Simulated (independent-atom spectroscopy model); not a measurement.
**X-ray reflectivity of Cr / AlAs / CoSi₂ / GaN**

Simulated: specular X-ray reflectivity by Parratt recursion with Névot-Croce roughness and Henke factors; no beam divergence or background; θ is the grazing angle of incidence, not 2θ. Photon energy 17479.3 eV; layers from the top.

```
layer  density (g/cm³)  thickness (nm)  roughness of its top (nm)
   Cr             6.57            2.95                       0.93
 AlAs             3.54            29.8                       0.23
CoSi₂              4.7            1.85                       0.54
  GaN             6.15       substrate                        0.3
```

| θ (°) | log₁₀ R |
| --- | --- |
| 0.06 | -0.01 |
| 0.07 | -0.02 |
| 0.08 | -0.02 |
| 0.09 | -0.03 |
| 0.1 | -0.04 |
| 0.11 | -0.05 |
| 0.12 | -0.13 |
| 0.13 | -1.04 |
| 0.14 | -0.19 |
| 0.15 | -0.73 |
| 0.16 | -0.51 |
| 0.17 | -0.59 |
| 0.18 | -1.02 |
| 0.19 | -1.78 |
| 0.2 | -1.32 |
| 0.21 | -1.11 |
| 0.22 | -1.20 |
| 0.23 | -1.53 |
| 0.24 | -1.90 |
| 0.25 | -1.75 |
| 0.26 | -1.56 |
| 0.27 | -1.57 |
| 0.28 | -1.77 |
| 0.29 | -2.08 |
| 0.3 | -2.19 |
| 0.31 | -2.03 |
| 0.32 | -1.95 |
| 0.33 | -2.02 |
| 0.34 | -2.23 |
| 0.35 | -2.48 |
| 0.36 | -2.51 |
| 0.37 | -2.40 |
| 0.38 | -2.36 |
| 0.39 | -2.45 |
| 0.4 | -2.65 |
| 0.41 | -2.86 |
| 0.42 | -2.89 |
| 0.43 | -2.82 |
| 0.44 | -2.80 |
| 0.45 | -2.89 |
| 0.46 | -3.08 |
| 0.47 | -3.27 |
| 0.48 | -3.33 |
| 0.49 | -3.29 |
| 0.5 | -3.29 |
| 0.51 | -3.39 |
| 0.52 | -3.55 |
| 0.53 | -3.72 |
| 0.54 | -3.80 |
| 0.55 | -3.81 |
| 0.56 | -3.85 |
| 0.57 | -3.95 |
| 0.58 | -4.10 |
| 0.59 | -4.22 |
| 0.6 | -4.26 |
| 0.61 | -4.29 |
| 0.62 | -4.37 |
| 0.63 | -4.51 |
| 0.64 | -4.68 |
| 0.65 | -4.73 |

The reflectivity stays below one half from 0.15° on. Away from its ends the grid shows 8 minima deeper than 0.02 in log₁₀ R, and log₁₀ R is -4.7 at 0.65°.
